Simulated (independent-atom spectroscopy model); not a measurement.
**Electron backscattering and penetration of KCrPCO₇**

Material: KCrPCO₇, density 2.381 g/cm³ (from a DFT-relaxed cell). Monte Carlo simulation with 6000 electron tracks, free-atom Dirac elastic cross sections and the Joy-Luo stopping power; no straggling, secondaries or channelling.

Beam tilt 30° from the normal.

```
beam (keV)  backscatter coefficient  mean exit energy / beam energy  depth holding 99 % of tracks (nm)  median deposition depth (nm)  radius holding 90 % of exits (nm)
         5                     0.20                            0.63                                330                           110                                220
        10                     0.20                            0.63                               1100                           370                                700
        25                     0.19                            0.62                               5200                          1800                               3600
```

Run: 1.1 s of CPU time on 1 thread of Intel(R) Xeon(R) Processor @ 2.60GHz (shared host), peak memory 0.87 GiB.
